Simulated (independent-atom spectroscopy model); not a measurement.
**Data sheet for SrNb₂Bi₂O₉ from an independent-atom model**

Density 6.799 g/cm³ (from a DFT-relaxed cell); formula mass 835 g/mol; mass fractions Sr 10.5 %, Nb 22.2 %, Bi 50.0 %, O 17.2 %.

**Electron backscattering and penetration.** Simulated by single-scattering Monte Carlo in a thick homogeneous target (6000 tracks per energy, so values carry statistical noise): Dirac partial-wave elastic cross sections of free atoms and continuous slowing down by the Joy-Luo formula, without straggling or secondary electrons. Tracks are followed down to 3 % of the beam energy or 100 eV, whichever is larger.

Beam tilt 60° from the normal.

```
beam (keV)  backscatter coefficient  mean exit energy / beam energy  depth holding 99 % of tracks (nm)  median deposition depth (nm)  radius holding 90 % of exits (nm)
         2                     0.50                            0.73                                 38                           8.5                                 24
         7                     0.54                            0.77                                240                            59                                150
        15                     0.56                            0.80                                790                           200                                470
```

**Microprobe k-ratios.** k-ratios are calculated against notional pure-element standards by Monte Carlo with 8000 tracks; absorption is included, secondary fluorescence is not, and H to Be give no line. Absorption of lines under 1 keV comes from tables that are poor there, so their k-ratios are uncertain by tens of per cent; lines near an edge of the matrix are ill-defined too.

Beam 20 keV at normal incidence, take-off angle 40°.

```
 line  mass share (%)  k-ratio  k / mass fraction  escaping fraction  mean depth (nm)
Sr Lα            10.5   0.0875               0.83               0.59              420
Nb Lα            22.2    0.190               0.85               0.64              410
Bi Mα            50.0    0.387               0.77               0.62              410
 O Kα            17.2   0.0421               0.24               0.10              450
```

Run times: of two timed runs behind this (inputs of 28 atoms), the shorter took 0.63 s of wall time and the longer 1 s, on one thread of Intel Xeon at 2.6 GHz (Ice Lake). The hosts were shared, so the times are rough.
